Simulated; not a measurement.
ScOF:
```
ScOF
1.0
    5.09174     0.00000     0.00000
    0.00000     5.06673     0.00000
   -0.90610     0.00000     5.07645
Sc O F
4 4 4
Direct
  0.69253   0.47079   0.28821
  0.30747   0.52921   0.71179
  0.30747   0.97079   0.21179
  0.69253   0.02921   0.78821
  0.54519   0.74627   0.01189
  0.45481   0.25373   0.98811
  0.45481   0.24627   0.48811
  0.54519   0.75373   0.51189
  0.94287   0.32570   0.65738
  0.05713   0.67430   0.34262
  0.05713   0.82570   0.84262
  0.94287   0.17430   0.15738
```

x, y and z are the axes in which the lattice vectors are written.

Problem. Give the high-frequency dielectric tensor and the Born effective charge tensors of the independent atoms from DFPT, the unnamed program at the LDA level (PAW).

Solution. 
ε∞:
```
 3.36   0.00  -0.09
 0.00   4.09   0.00
-0.09   0.00   3.99
```
Z* of atom 1 (Sc), rows: field, columns: displacement, in e:
```
 3.24  -0.11  -0.06
 0.04   4.00   0.03
-0.07   0.10   3.79
```
Z* of atom 5 (O), rows: field, columns: displacement, in e:
```
-1.50  -0.02   0.23
 0.06  -2.77   0.17
 0.22   0.33  -2.68
```
Z* of atom 9 (F), rows: field, columns: displacement, in e:
```
-1.75  -0.50  -0.17
-0.50  -1.23   0.27
-0.15   0.26  -1.11
```

Space group P2_1/c. The first step of the workflow began from a Materials Project structure, measured or hypothetical; the Crystallography Open Database copy checked does not list it. Its standing as an ambient phase is unchecked. The cell was relaxed with LDA under the symmetry of its start; of distortions, only those at the zone centre were tested. The run is not spin-polarised.

Potentials: the later of the program's two PAW sets.
